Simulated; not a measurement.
## Calculated ²⁰⁹Bi NMR of the central transition for Bi2Se3

Cell: a COD entry whose atoms were relaxed with PBE, the cell held.

```
CELL_PARAMETERS angstrom
1.96496 1.13447 9.14266
-1.96496 1.13447 9.14266
0.00000 -2.26894 9.14266
ATOMIC_POSITIONS crystal
Bi 0.59732 0.59732 0.59732
Bi 0.40268 0.40268 0.40268
Se 0.79544 0.79544 0.79544
Se 0.20456 0.20456 0.20456
Se 0.00000 0.00000 0.00000
```

Sites (sets of like atoms) are named by element and the number of their first atom in this list.

The numbers come from a DFT calculation (LDA, plane waves and PAW, scalar-relativistic, 420 eV cutoff, Γ-centred 14×14×14 k-points, Fermi–Dirac smearing 0.05 eV).

²⁰⁹Bi has I = 9/2 and Q = -516.0 mb (Pyykkö 2018); at 21.1 T its Larmor frequency is ν₀ = 146.9 MHz (from the bare nuclear moment; shielding lowers the observed one by a per cent or two). Only the quadrupole interaction is simulated: positions count from each site's isotropic chemical shift, and J coupling is left out, as are shift anisotropy and dipolar coupling, which fast spinning averages.

Simulated pattern of one Bi site (fast magic-angle spinning, Gaussian broadening 1 kHz):

(offset (kHz), height): (-28.06, 0), (-27.40, 1), (-26.74, 3), (-26.08, 5), (-25.42, 5), (-24.76, 5), (-24.11, 5), (-23.45, 5), (-22.79, 5), (-22.13, 5), (-21.47, 5), (-20.81, 6), (-20.15, 6), (-19.49, 6), (-18.83, 6), (-18.17, 7), (-17.51, 18), (-16.86, 64), (-16.20, 74), (-15.54, 54), (-14.88, 45), (-14.22, 40), (-13.56, 38), (-12.90, 36), (-12.24, 35), (-11.58, 35), (-10.92, 34), (-10.26, 34), (-9.61, 35), (-8.95, 36), (-8.29, 38), (-7.63, 40), (-6.97, 43), (-6.31, 47), (-5.65, 55), (-4.99, 71), (-4.33, 100), (-3.67, 68), (-3.01, 10), (-2.36, 0)

Task: Which |C_Q| and η does the pattern imply?

Result: The pattern spans 23.1 kHz before broadening and its centre of gravity is at -10.8 kHz, which fixes P_Q; the places of the horns and steps fix η. That gives P_Q = 33.7 MHz, |C_Q| = 33.7 MHz and η = 0.00. The sign of C_Q can't be read from the pattern.

An axis of threefold or higher order runs through Bi, so V_zz lies along it and η is zero.

At this cell the LDA pressure is 7 GPa, so with LDA the cell would grow if it were relaxed. Spin–orbit coupling is left out, which by the program's warning shifts gradients at and beside heavy atoms such as Bi by some per cent, and by up to a factor of two. Newer work puts Q(²⁰⁹Bi) near −420 mb, which would lower these couplings by about a fifth. With a gap of 0.11 eV under a smearing of 0.05 eV the band edges are partly filled, so small gradients can hang on the smearing and the k-mesh.

The run took 60 s of wall time (59 s of CPU time) and 1.2 GiB at its peak, on 1 thread of Intel Xeon 6975P-C (Granite Rapids) (x86_64; 16 cores open to the job, memory cap 3.0 GiB, no GPU), a shared host with a load of 0.4 a core.
